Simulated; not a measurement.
Values for one crystal, relaxed and computed with DFT-r²SCAN with PAW potentials; other levels are named.

- Volume per atom: 16.37 Å³
- Band gap: 3.56 eV (indirect)
- Electron effective mass: 1.3, 2.0, 13 mₑ (principal values)
- Valence-band maximum: on the Y–Γ line, 33 % of the way from Y (k = 0.000, 0.333, 0.000)
- Conduction-band minimum: at Γ
- Hole effective mass: 1.6, 2.6, 9.9 mₑ (principal values)
- Smallest direct gap on the standard path: 3.75 eV

Problem. Which compound is it?
A. SnO2, rutile
B. TiO2, Pnma (Ti on 4c, O on 4c, O on 4c)
C. KNdO2, R-3m (K on 3a, Nd on 3b, O on 6c)
D. ZnO, Pm-3n (Zn on 6c, O on 6d)

Solution. B, TiO2, Pnma (Ti on 4c, O on 4c, O on 4c)

The first step of the workflow began from a Materials Project structure, measured or hypothetical; the Crystallography Open Database files this formula in space group No. 62, but the cells were not matched. It is not the phase usual at ambient conditions (space group No. 61, 136, 141). The cell was relaxed with r²SCAN under the symmetry of its start; whether a distortion lowers the energy is not shown. The run is not spin-polarised.

Potentials: the later of the program's two PAW sets.
